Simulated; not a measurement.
Sn:
```
CELL_PARAMETERS angstrom
      3.20789     0.00000     0.00000
     -1.60394     2.77811     0.00000
      0.00000     0.00000     3.01594
ATOMIC_POSITIONS crystal
  Sn 0.00000 0.00000 0.00000
```

Relaxed with PBEsol. Special points in fractions of this cell's reciprocal vectors: Γ (0.000, 0.000, 0.000); M (0.500, 0.000, 0.000); K (0.333, 0.333, 0.000); A (0.000, 0.000, 0.500); L (0.500, 0.000, 0.500); H (0.333, 0.333, 0.500).

List the band energies nearest the Fermi level at these points for PBEsol in a plane-wave PAW code.

In eV from the Fermi level; about four levels below and three above (degenerate sets whole), none deeper than 8.9 eV; … stands for higher levels left out; points with the same levels are listed once.

```
k                    below           above
-  -----------------------  --------------
Γ                        –  5.38 7.13 7.13
M              -7.04 -4.75     3.36 7.02 …
K        -6.16 -2.88 -2.88          9.90 …
A              -8.04 -5.00   10.06 10.06 …
L        -3.48 -2.22 -1.67          2.99 …
H  -2.45 -0.97 -0.29 -0.29               …
```

Space group P6/mmm (simple hexagonal). The start of the workflow was typed in or built on a structure type; neither database checked (COD, Materials Project) lists it. It is not the phase usual at ambient conditions (space group No. 141). The cell was relaxed with PBEsol under the symmetry of its start; its stability against distortions is not shown here. Spin–orbit coupling is left out wherever it is not named.

Potentials: the earlier of the program's two PAW sets. The files were generated under PBE; for other functionals the program regenerates the frozen cores, and for LDA and PBEsol the local potential too.
